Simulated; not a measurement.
Ti2O3 and its competing phases

Computed with DFT PBE, scalar-relativistic, plane waves, PAW. All cells share a 420 eV cutoff and Γ-centred k meshes spaced about 0.3 Å⁻¹ or finer (0.25 for metals, 2π included). No spin polarisation.

Energies over the elements count from the elements' standard structures at the same level (O₂ as a molecule), with no fitted energy shifts.

All energies are static (0 K, no zero-point motion). In such compounds of Ti a zero gap at this level may well be an artefact, since no Hubbard U is applied. A magnetic state wasn't ruled out in cells without spin, among them P-4m2.

The competitors are the elements and 17 reference phases of this chemical system (from databases or known types, among them Ti10O13, Ti2O, Ti2O3, Ti3O, Ti3O2, Ti3O4, Ti3O5, Ti4O3), relaxed at the same level; some compounds that the part of the Crystallography Open Database at hand lists (Ti9O17) aren't among them, so the margin is a lower bound.

The candidate was reached from: P2Rh3 type (P-4m2).

```
CELL_PARAMETERS angstrom
2.89448 0.00000 0.00000
0.00000 2.89448 0.00000
0.00000 0.00000 5.56584
ATOMIC_POSITIONS crystal
Ti 0.50000 0.00000 0.25232
Ti 0.00000 0.50000 0.74768
O 0.00000 0.00000 0.00000
O 0.50000 0.00000 0.63806
O 0.00000 0.50000 0.36194
```

Question: Is it stable, and against what?

Answer: Not the lowest form: another structure of the same formula lies lower. Its formation energy is -2.839 eV/atom. The lowest competing phase at this composition is this:

| phase | space group | source | share of atoms | ΔE_f (eV/atom) |
| --- | --- | --- | --- | --- |
| Ti2O3 | R-3c (No. 167) | Materials Project | 1.0000 | -2.886 |

The candidate lies 47 meV/atom above this phase (48 meV/atom from unrounded values). Its margin to the true hull is at least that. The candidate matches no cell in the subsets of the Crystallography Open Database and the Materials Project at hand. That margin is within the range where metastable phases are often made. Phonons aren't part of this comparison.
